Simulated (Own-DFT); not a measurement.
# Shaking the atoms of twinned zincblende GaAs, 48 atoms (As24Ga24)

These are calculations, not measurements. The program, named Own-DFT, is a retired in-house plane-wave density functional code that no person has reviewed. Each row is one single-point run on a periodic cell that was not relaxed, without spin or spin-orbit coupling.

Settings of every run: PBE; PseudoDojo norm-conserving scalar-relativistic files; cutoff 42 hartree; 4 x 4 x 2 k mesh centred on Gamma; Fermi-Dirac smearing of 0.1 eV.

Known limits: forces on such cells moved up to 12 meV/angstrom on a denser k mesh; stress not checked against mesh or cutoff.

Cell vectors in Å: (5.653, -5.653, 0.000); (0.000, 5.653, -5.653); (11.307, 11.307, 11.307). In each run every atom was moved at random and independently from its ideal site; u is the rms move along one axis. E is the free energy for each atom above the fitted value at u = 0, and F the rms of the force components.

```
run   u (Å)  E (meV/atom)  F (eV/Å)  largest force (eV/Å)  P (GPa)
  1  0.0285          11.6     0.354                  1.16     3.53
  2  0.0292          12.6     0.370                  1.13     3.56
  3  0.0296          12.5     0.363                  1.10     3.57
  4  0.0565          48.5     0.736                  2.89     4.02
  5  0.0622             ?         ?                     ?        ?
  6  0.1000         141.2     1.306                  5.01     5.00
  7  0.1108         216.6     1.780                  7.72     6.44
```

## Worked fit

For small independent moves the energy grows as E = (3/2) K u², with K the mean stiffness felt by one atom. The runs with u up to 0.11 Å give K = 9.7 ± 0.3 eV/Å², with residuals divided by u² + 0.0006 Å², since the noise grows with the moves. The scatter is 1.3 meV/atom at u = 0.05 Å. The forces follow F = G u with G = 12.7 eV/Å²; no force at u = 0 is resolved. G exceeds K because the moves of its neighbours add to the force on an atom, and stiffness differs between atoms. The pressure follows P = 3.44 + 158 u² GPa: at fixed volume, shortened bonds push harder than stretched ones pull.

## Withheld run

Question: what energy and rms force should run 5 give?

The fit gives 56 ± 2 meV/atom and about 0.79 eV/Å. The calculation gave 56.9 meV/atom and 0.823 eV/Å.
